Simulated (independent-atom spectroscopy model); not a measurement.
Model calculation of the refractive index n = 1 − δ + i β from Henke atomic scattering factors, independent atoms; the tables cover 30 eV to 30 keV.

The intended calculation: CrSbP₂O₈, density 3.821 g/cm³, photon energy 12398.4 eV.

Question: The run returned δ = 4.818e-07 and β = 1.231e-08. What was wrong with the input?

Answer: The density was typed ten times too small, and δ and β scale with it. The sound input gives δ = 4.818e-06 and β = 1.231e-07. The typed input was:

```yaml
formula: CrSbP2O8
density: 0.3821   # g/cm3
photon_energy: 12398.4   # eV
```
